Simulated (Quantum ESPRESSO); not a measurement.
## Quadrupole interaction in NaCNO (changed cell)

```
NaCNO
1.0
    1.83629     1.06019     5.06487
   -1.83629     1.06019     5.06487
    0.00000    -2.12037     5.06487
Na C N O
1 1 1 1
Direct
  0.49213   0.49213   0.49213
  0.99921   0.99921   0.99921
  0.07780   0.07780   0.07780
  0.91822   0.91822   0.91822
```
The cell was made here from a computed Materials Project entry: Na1 and its equivalents moved by 0.04 Å along (0.00, 0.00, -1.00), space group kept. The parent is NaCNO in R3m; whether this form has been observed was not checked. Stability against distortions was not tested.

Computed: field gradients by PBE PAW (JTH datasets; density from pw.x of a modified build of Quantum ESPRESSO, gradients reconstructed from it by a script), 30 Ha, k-mesh 7×7×7 through Γ.

```json
[
 {"site": "Na (atom 1)", "site symmetry": "3m", "Vzz (10²¹ V/m²)": "0.45", "η_Q": "0.00", "∣C_Q∣ (MHz)": "1.13 (²³Na)"},
 {"site": "C (atom 2)", "site symmetry": "3m", "Vzz (10²¹ V/m²)": "-4.38", "η_Q": "0.00", "∣C_Q∣ (MHz)": "–"},
 {"site": "N (atom 3)", "site symmetry": "3m", "Vzz (10²¹ V/m²)": "-1.41", "η_Q": "0.00", "∣C_Q∣ (MHz)": "0.69 (¹⁴N)"},
 {"site": "O (atom 4)", "site symmetry": "3m", "Vzz (10²¹ V/m²)": "11.48", "η_Q": "0.00", "∣C_Q∣ (MHz)": "7.11 (¹⁷O)"}
]
```

Quadrupole moments taken as inputs (sizes, barn, from the tables of PySCF and pymatgen): ²³Na 0.104, ¹⁴N 0.0204, ¹⁷O 0.0256.

Principal values are ordered |Vxx| ≤ |Vyy| ≤ |Vzz|, η = (Vxx − Vyy)/Vzz, and C_Q = eQVzz/h is given by its size. Cores are frozen. Against all-electron runs on small test molecules, this scheme's |Vzz| missed by +9 % on C, under 1 % on N, −2 to +6 % on O. Na had no test against all-electron runs. Static lattice: thermal averaging is not included.
